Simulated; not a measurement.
A run. Input:

Input:
```yaml
crystal:
  lattice:
    - [5.0359160386, 0.0, 0.0]
    - [-2.5179580193, 4.3612312207, 0.0]
    - [0.0, 0.0, 8.5650592894]
  atoms:
    - { symbol: Si, position: [0.6666666667, 0.3333333333, 0.9370472604] }
    - { symbol: Si, position: [0.3333333333, 0.6666666667, 0.4370472604] }
    - { symbol: Si, position: [0.6666666667, 0.3333333333, 0.5629527396] }
    - { symbol: Si, position: [0.3333333333, 0.6666666667, 0.0629527396] }
    - { symbol: O, position: [0.0, 0.4132736739, 0.0] }
    - { symbol: O, position: [0.5867263261, 0.0, 0.5] }
    - { symbol: O, position: [0.5867263261, 0.5867263261, 0.0] }
    - { symbol: O, position: [0.0, 0.5867263261, 0.5] }
    - { symbol: O, position: [0.4132736739, 0.0, 0.0] }
    - { symbol: O, position: [0.4132736739, 0.4132736739, 0.5] }
    - { symbol: O, position: [0.6666666667, 0.3333333333, 0.75] }
    - { symbol: O, position: [0.3333333333, 0.6666666667, 0.25] }
kpoints:
  mp_grid: { grid: [7, 7, 4] }
  band_path:
    path:
      - [[0.0, 0.0, 0.0], [0.5, 0.0, 0.0], [0.3333333333, 0.3333333333, 0.0], [0.0, 0.0, 0.0], [0.0, 0.0, 0.5], [0.5, 0.0, 0.5], [0.3333333333, 0.3333333333, 0.5], [0.0, 0.0, 0.5]]  # Γ-M-K-Γ-A-L-H-A
      - [[0.5, 0.0, 0.5], [0.5, 0.0, 0.0]]  # L-M
      - [[0.3333333333, 0.3333333333, 0.5], [0.3333333333, 0.3333333333, 0.0]]  # H-K
      - [VBM, CBM]
    npoints: 12
hamiltonian:
  xc: r2scan
  pseudopotentials: { kind: paw }
scf:
  n_extra_bands: 24
  convergence: { dr2_threshold: 0.0000000001 }
  occupations: { method: fixed }
checkpoint: { write: static.run }
output:
  forces: true
  stress: true
  eigenvalues: true
  cutoff_correction: 700 eV
  dos:
    e_range: [-15.0, 12.0]
    de: 0.05
    nscf_kmesh: { grid: [10, 10, 5] }
    projected: { site_lists: { cell: [O, Si] } }
```

Output (shortened):

```
Pseudopotential: Si, paw, valence charge 4
Pseudopotential: O, paw, valence charge 6
Functional definition: r2SCAN
Crystal: 12 atoms, lattice volume = 188.113 Å³
Basis set: ecut = 500 eV, 4741 PW (Γ), exchange–correlation on 160×160×256 points (64 copies of the dense FFT grid, shifted against one another)
Bands: 56, of which v1, the nominal top of the filled ones, is band 32 counted from 1 (31 counted from 0)
Symmetry: 12 space group operations
Space group: P6322 (ITA 182), of the structure as read, at distance tolerance 5.7e-5 Å
k-points: 24 of 196 (time reversal used)
SCF iter   1: F=—  HF=-7119.899317 eV  |F-HF|=—  |Δ(HF+E_count)|=         —  Δρ=6.46e-3  dr2=7.63e-2  dr2_τ=1.06e0  ethr=1.77e-3  ⟨swp⟩=4.3  Hψ=5499  notcnv=0  defer=526
preconditioner: auto → Resta (q_TF=auto, 2.280 Å⁻¹)
SCF iter   2: F=—  HF=-7120.235237 eV  |F-HF|=—  |Δ(HF+E_count)|=   3.36e-1  Δρ=4.20e-3  dr2=2.05e-2  dr2_τ=1.78e-3  ethr=1.19e-4  ⟨swp⟩=2.9  Hψ=2441  notcnv=0  defer=527
SCF iter   3: F=—  HF=-7120.233032 eV  |F-HF|=—  |Δ(HF+E_count)|=   2.20e-3  Δρ=5.11e-4  dr2=4.21e-4  dr2_τ=1.91e-4  ethr=3.21e-5  ⟨swp⟩=2.0  Hψ=1576  notcnv=0  defer=528
SCF iter   4: F=—  HF=-7120.233106 eV  |F-HF|=—  |Δ(HF+E_count)|=   7.36e-5  Δρ=1.64e-4  dr2=2.51e-5  dr2_τ=3.22e-6  ethr=6.58e-7  ⟨swp⟩=2.0  Hψ=1753  notcnv=0  defer=528
SCF iter   5: F=—  HF=-7120.233108 eV  |F-HF|=—  |Δ(HF+E_count)|=   1.87e-6  Δρ=8.21e-5  dr2=9.84e-6  dr2_τ=9.96e-7  ethr=3.92e-8  ⟨swp⟩=2.0  Hψ=1711  notcnv=0  defer=503
SCF iter   6: F=—  HF=-7120.233103 eV  |F-HF|=—  |Δ(HF+E_count)|=   4.44e-6  Δρ=3.58e-5  dr2=2.28e-6  dr2_τ=5.19e-8  ethr=1.54e-8  ⟨swp⟩=2.1  Hψ=1482  notcnv=0  defer=418
SCF iter   7: F=—  HF=-7120.233308 eV  |F-HF|=—  |Δ(HF+E_count)|=   2.05e-4  Δρ=5.35e-6  dr2=4.63e-8  dr2_τ=1.85e-9  ethr=3.56e-9  ⟨swp⟩=2.1  Hψ=1623  notcnv=0  defer=393
SCF iter   8: F=—  HF=-7120.233308 eV  |F-HF|=—  |Δ(HF+E_count)|=   3.79e-8  Δρ=6.24e-7  dr2=5.80e-10  dr2_τ=6.36e-11  ethr=7.23e-11  ⟨swp⟩=2.0  Hψ=1703  notcnv=0  defer=393
SCF iter   9: F=-7120.233308 eV  HF=-7120.233308 eV  |F-HF|=2.64e-11  |Δ(HF+E_count)|=   1.85e-9  Δρ=1.93e-7  dr2=6.69e-11  dr2_τ=3.85e-12  ethr=1.00e-12  ⟨swp⟩=18.0  Hψ=10680  notcnv=0
SCF 1 converged in 9 iterations: F = -7120.233308 eV  dr2 = 6.69e-11
NSCF: frozen V_eff on 28 k-points
NSCF: frozen V_eff on 28 k-points
NSCF: frozen V_eff on 28 k-points
NSCF: frozen V_eff on 28 k-points
NSCF: frozen V_eff on 3 k-points
NSCF: frozen V_eff on 9 k-points
NSCF: frozen V_eff on 8 k-points
NSCF: frozen V_eff on 4 k-points
NSCF: frozen V_eff on 8 k-points
NSCF: frozen V_eff on 124 k-points
NSCF: frozen V_eff on 42 k-points
SCF converged after 9 iterations
Free energy (F): -7120.233308 eV
Harris-Foulkes:  -7120.233308 eV  (|F-HF|=2.64e-11)
Internal energy: -7120.233308 eV  (E = F + TS)
E sigma→0 (E₀):  -7120.233308 eV
Estimated correction to a cutoff of 700 eV: -0.037954 eV
Fermi energy:    0.279728 eV
--- Per-component energies (eV) ---
  E_band       = -447.449158
  E_kinetic    = 1621.338375
  E_local      = -4930.317766  (includes V_loc(G=0)·N_el)
  E_nonlocal   = 472.019022
  E_hartree    = 1850.258712
  E_xc         = -799.763335
  E_vxc        = -1058.996917  (∫ρ·V_xc dr)
  E_paw        = -3368.206300  (= ΣΔE_a)
  E_vpaw       = -318.991258  (= ΣTr[D̂ρ^β])
  E_aug_tail   = 0.008672  (compensation charges beyond the density's cutoff)
  E_vtau       = 66.972865  (kinetic-family band-sum trace: ∫τ·v_τ [+ j·A + Jᵃ·Aᵃ] dr)
  E_ewald      = -1965.009428
  E_core_change = -0.561259  (= ΣΔE_core)
  E_smearing   =  0.000000  (= −TS)
  E_closure    = 0.000000  (closes the sum)
  Σ components = -7120.233308   (vs F -7120.233308, Δ=0.00e0)
  [band-id]    e_kinetic+e_local+e_nonlocal+2·e_hartree+e_vxc+e_vpaw+e_augmentation_tail+e_vtau = -447.449584   (vs E_band -447.449158, Δ=-4.26e-4)
--- Forces (eV/Å), atoms counted from 1 ---
  atom   1  Si     0.00000000     0.00000000    -0.00007936
  atom   2  Si     0.00000000     0.00000000    -0.00007936
  atom   3  Si     0.00000000     0.00000000     0.00007936
  atom   4  Si     0.00000000     0.00000000     0.00007936
  atom   5  O      0.00004661    -0.00008072     0.00000000
  atom   6  O      0.00009321     0.00000000     0.00000000
  atom   7  O      0.00004661     0.00008072     0.00000000
  atom   8  O     -0.00004661     0.00008072     0.00000000
  atom   9  O     -0.00009321     0.00000000     0.00000000
  atom  10  O     -0.00004661    -0.00008072     0.00000000
  atom  11  O      0.00000000     0.00000000     0.00000000
  atom  12  O      0.00000000     0.00000000     0.00000000
  max |Σ_I F_I| component: 6.34e-18 eV/Å
--- Stress (GPa, compression-positive) ---
        0.006073       0.000000       0.000000
        0.000000       0.006073       0.000000
        0.000000       0.000000       0.001804
  P = ⅓ Tr σ = 0.0046 GPa (0.046 kbar)
--- Band table (eV; the first three rows and the last of 24) ---
  k-point 0: bands = ["-20.1654", "-19.7607", "-18.7700", "-18.1429", "-18.1202", "-18.1202", "-18.1100", "-18.1100", "-9.5224", "-8.2662", "-6.3772", "-5.6156", "-5.5761", "-5.5761", "-5.3905", "-5.3905", "-2.8183", "-2.3738", "-2.3738", "-2.0232", …
  k-point 1: bands = ["-20.1216", "-19.8447", "-18.6551", "-18.2210", "-18.1199", "-18.1175", "-18.1127", "-18.1103", "-9.3767", "-8.5145", "-6.1986", "-5.6871", "-5.6136", "-5.4868", "-5.4831", "-5.3470", "-2.6758", "-2.3642", "-2.3125", "-2.1123", …
  k-point 2: bands = ["-20.0007", "-20.0007", "-18.4222", "-18.4222", "-18.1168", "-18.1168", "-18.1134", "-18.1134", "-8.9891", "-8.9891", "-5.8971", "-5.8971", "-5.5775", "-5.5775", "-5.3864", "-5.3864", "-2.3148", "-2.3148", "-2.2675", "-2.2675", …
  k-point 23: bands = ["-19.5361", "-19.5361", "-18.9866", "-18.9866", "-18.1561", "-18.1561", "-18.1494", "-18.1494", "-8.0814", "-8.0814", "-6.6737", "-6.6737", "-5.2183", "-5.2183", "-5.0293", "-5.0293", "-2.8315", "-2.8315", "-2.6049", "-2.6049", …
```

Cost: around 5 core-minutes (rough) on shared cores.

Space group P6_322. The workflow started from a Materials Project entry (that database holds measured and hypothetical structures alike); the Crystallography Open Database copy checked does not list it. It is not the phase usual at ambient conditions (space group No. 92, 152, 154). The cell was relaxed with r²SCAN under the symmetry of its start; its stability against distortions is not shown here.

Potentials: the later of the program's two PAW sets.

The program is a plane-wave DFT code.
